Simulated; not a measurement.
According to PBE in a plane-wave PAW code, NiO in the nearly rock salt structure (R-3m) relaxes to a = 2.971 Å, c = 7.229 Å. O has 6 nearest neighbours from 2.10 Å (octahedral); Ni has 6 nearest neighbours from 2.10 Å (octahedral). Its formation energy from the elements is -0.61 eV/atom, with no fitted shifts.

The Kohn–Sham gap is 0.94 eV (indirect). Electrons at the band edge weigh 0.90, 0.97, 0.97 mₑ (principal values). The hole mass is 0.60, 1.0, 8.0 mₑ (principal values). The magnetic state found is antiferromagnetic.

An equation-of-state fit gives a bulk modulus of 193 GPa. The elastic constants imply a Debye temperature near 530 K. Perturbation theory gives ε∞ = 16.7 (xx = yy), 17.1 (zz). Letting the ions move raises it to ε0 = 25.9 (xx = yy), 32.0 (zz). Born charges are O -2.35, Ni +2.35 e. Without the LO–TO term the highest mode at Γ lies at 426 cm^-1. Bader charges are O -1.13, Ni +1.13 e.

The cell lies within 0.08 Å of space group Fm-3m (rock salt), so the lower symmetry may be a remainder of the relaxation or due to the spin order. The PBE relaxation kept the symmetry of its start, as lowered by the spin order. Magnetic state: antiferromagnetic, chosen from 3 collinear starts compared on coarse meshes (ties went to the first, and starts can fall back to one state), not a proven ground state. Textbook magnetic order: antiferromagnetic. No Hubbard U is applied. Point labels and valley counts follow the cell and symmetry of the run, lower than the named group. The references are the lowest solids computed at this level, not always the standard phases (solids in place of the gases).

Potentials: the later of the program's two PAW sets.
